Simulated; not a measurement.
A relaxed structure of Be. Method: PBEsol (plane waves to 420 eV, PAW, scalar-relativistic).

```cif
data_Be2
_chemical_formula_sum 'Be2'
_space_group_name_H-M_alt 'P 1'
_space_group_IT_number 1
_cell_length_a 2.25677
_cell_length_b 2.25677
_cell_length_c 3.55294
_cell_angle_alpha 90.000
_cell_angle_beta 90.000
_cell_angle_gamma 120.000
loop_
_space_group_symop_operation_xyz
  'x, y, z'
loop_
_atom_site_label
_atom_site_type_symbol
_atom_site_fract_x
_atom_site_fract_y
_atom_site_fract_z
_atom_site_occupancy
Be1 Be 0.33333 0.66667 0.25000 1
Be2 Be 0.66667 0.33333 0.75000 1
```

Question: Find the space group and the Wyckoff positions (tolerance 0.01 Å).

Answer: Space group P6₃/mmc (No. 194); a = b = 2.257 Å, c = 3.553 Å, α = β = 90.00°, γ = 120.00°

```csv
atom,site,symmetry,x,y,z
Be,2c,-6m2,0.3333,0.6667,0.2500
```

This is the hcp (Mg type).

Question: Give the shortest distances between elements (the closest pairs, up to four, under 3.6 Å).

Answer: Be–Be 2.20 Å.

```json
{
  "volume_per_atom": "7.84 Å³",
  "band_gap": "zero (metallic)",
  "Density of states at the Fermi level": "about 0.038 states/eV/atom (0.05 eV Fermi–Dirac broadening, 23×23×13 k-mesh)"
}
```

No spin polarisation in the result.

The run could not lose the symmetry of its start.

It was reached from a disturbed copy of a Im-3m (No. 229) cell (bcc (W type)), against which it lies -0.10 eV/atom.
